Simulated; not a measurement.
Monolayer Cu$_{2}$SO$_{4}$ (C222 in the vacuum cell, 7 atoms; Cu with 2 neighbours, S with 4 neighbours (tetrahedral), O with 2 neighbours (bent)) under equal strain ε along x and y, atoms relaxed, r²SCAN+D4 (plane waves, PAW). Strained cells keep size and symmetry, so buckling is not allowed; words on stability below refer to the unstrained layer.

| ε (%) | tension xx (N/m) | gap on the k-mesh (eV) |
|---|---|---|
| -4 | -1.23 | 2.84 |
| -2 | -0.57 | 2.62 |
| 0 | 0.00 | 2.41 |
| 2 | 0.51 | 2.22 |
| 4 | ? | ? |

Question: Fit the shown tensions and predict the withheld one.

Answer: A parabola gives σ = 0.00 + 27.1ε + (-94)ε² N/m, whose slope estimates C11 + C12. At ε = 0.04 that is 0.93 N/m. The run itself gave 0.94 N/m.

Question: Do the same for the gap, with a straight line.

Answer: E_g = 2.42 + (-10.35)ε eV gives 2.01 eV. The run gave 2.04 eV.

The layer was cut from a bulk entry of the Materials Project (measured or hypothetical); whether that bulk phase is the ambient one, and whether the layer has been isolated, was not checked. Symmetry was held in the r²SCAN+D4 relaxation; its stability against distortions is not shown here. The workflow began spin-polarised and lost its moments. No Hubbard U is applied.

Potentials: the later of the program's two PAW sets.
